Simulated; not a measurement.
### Question
Name crystals whose computed values (DFT-PBE with PAW potentials) fall in these windows: Θ_D (K) 320 to 410; highest Γ mode, no LO–TO term (cm⁻¹) 290 to 350.

### Answer


| crystal | Θ_D (K) | highest Γ mode, no LO–TO term (cm⁻¹) |
|---|---|---|
| ZnS, 6H polytype | 351 | 325 |
| ZnS, 4H polytype | 350 | 324 |
| AlAs, zinc blende | 384 | 346 |
Others may fit too.

Not the usual ambient phase: ZnS, 6H and 4H polytypes. All cells were relaxed under the symmetry of their starts (and spin orders); stability against distortions was not tested throughout. Spin–orbit coupling is left out wherever it is not named.

Potentials: the later of the program's two PAW sets.
